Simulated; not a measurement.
Data:

BAs (zinc blende, F-43m), a = b = c = 4.7680 Å, α = β = γ = 90.00°; the cell used has 2 atoms.

This is the PBEsol-relaxed structure.

**Question.** All from the unnamed program at the PBEsol level (PAW), unless another level is named. Predict the Born charges (a third of the trace).

**Answer.** As +0.49, B -0.49 e.

**Question.** And the largest static χ(2) component?

**Answer.** 34 pm/V.

**Question.** Next, the electronic dielectric constant ε∞ (DFPT)?

**Answer.** 9.87.

The PBEsol relaxation kept the symmetry of its start. Spin–orbit coupling is left out wherever it is not named.

Potentials: the later of the program's two PAW sets.
